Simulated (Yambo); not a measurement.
Here is the system:

```
CdBr2
1.0
    3.97011     0.00000     0.00000
   -1.98506     3.43822     0.00000
    0.00000     0.00000    16.10000
Br Cd
2 1
Direct
  0.66667   0.33333   0.09638
  0.33333   0.66667   0.90362
  0.00000   0.00000   0.00000
```

Workflow: PBEsol (pw.x of Quantum ESPRESSO, ONCV potentials, with spin-orbit coupling), then G0W0 in Yambo (6×6×1 Γ-centred k mesh, bands 9 to 134 and a 5 Ry block in the screening, 134 bands in G with the Bruneval-Gonze terminator, plasmon pole fitted at 27.2 eV, slab-truncated Coulomb interaction, stochastic integration of W near q = 0).

Problem. Give the PBEsol and G0W0 gaps between the band edges found on this mesh, and say where the edges lie.

Solution. Edges: Γ → Γ. PBEsol: 3.18 eV; G0W0: 5.72 eV. Nearest settings tried, and what they do to the gap: 94 bands in G: +12 meV; 94 bands in W, 94 bands in G: +92 meV; 3×3×1 mesh: -62 meV. Not varied: block, cell height. So the settings aren't converged at that level. 

Geometry relaxed with PBEsol.

This is a model layer cut from the bulk structure; whether it is stable on its own was not checked.
